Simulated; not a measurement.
Task: Each is relaxed and computed with PBE (plane waves, PAW). Which is the only one with a gap?
(A) AlP, P6_422 (Al on 3c, P on 3d)
(B) MoP, CsCl type
(C) BP, CsCl type
(D) InP, CsCl type

Result: A, AlP, P6_422 (Al on 3c, P on 3d). AlP: gap 0.95 eV (indirect); BP: metal; InP: metal; MoP: metal. Constructed cells (a structure type filled with these elements, in neither database checked): InP, CsCl type; MoP, CsCl type. Typed or built starts, not in the databases checked: AlP, P6_422 (Al on 3c, P on 3d); BP, CsCl type. Not the usual ambient phase: AlP, P6_422 (Al on 3c, P on 3d); BP, CsCl type; InP, CsCl type. All cells were relaxed under the symmetry of their starts (and spin orders); stability against distortions was not tested throughout. Rows with no word on spin ran without spin polarisation. Scalar-relativistic: spin–orbit coupling is off unless named, which matters more the heavier the elements.

Potentials: the earlier of the program's two PAW sets.
